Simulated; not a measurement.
**How far is this HfSnO4 from the hull?**

Level of theory: DFT PBE, scalar-relativistic, plane waves, PAW. Settings: cutoff 420 eV, Γ-centred meshes spaced at most about 0.3 Å⁻¹ (2π included), Gaussian smearing. No spin polarisation.

Energies over the elements count from the elements' standard structures at the same level (O₂ as a molecule), with no fitted energy shifts. The references include grey tin.

Temperature and zero-point effects are left out. These runs have no spin–orbit coupling, which can matter for Hf.

The competitors are the elements and 11 reference phases of this chemical system (from databases or known types, among them Hf3Sn, Hf5Sn3, Hf5Sn4, HfO2, HfSn, HfSn2, Sn2O, Sn3O), relaxed at the same level; other known phases may be missing.

The candidate was reached from: Hf and Sn ordered on rutile sites.

```
CELL_PARAMETERS angstrom
3.42894 -3.45523 0.00000
3.42894 3.45523 0.00000
0.00000 0.00000 3.22767
ATOMIC_POSITIONS crystal
Hf 0.00000 0.00000 0.00000
Sn 0.50000 0.50000 0.50000
O 0.19437 0.19437 0.50000
O 0.69435 0.30565 0.00000
O 0.30565 0.69435 0.00000
O 0.80563 0.80563 0.50000
```

Question: Is it stable, and against what?

Answer: Not stable. Its formation energy is -2.520 eV/atom. The lowest competing mixture at this composition is this:

```csv
phase,space group,source,share of atoms,ΔE_f (eV/atom)
HfO2,P2_1/c (No. 14),Materials Project,0.5000,-3.461
SnO2,P4_2/mnm (No. 136),Materials Project,0.5000,-1.612
```

The mixture lies at -2.537 eV/atom, and the candidate lies 17 meV/atom above it. The candidate matches no cell in the subsets of the Crystallography Open Database and the Materials Project at hand. Such a margin is small enough for a metastable phase. Checks: phonons real on a 2×2×2 q mesh, imaginary between its points (to 6i cm⁻¹, which can come from the interpolation).
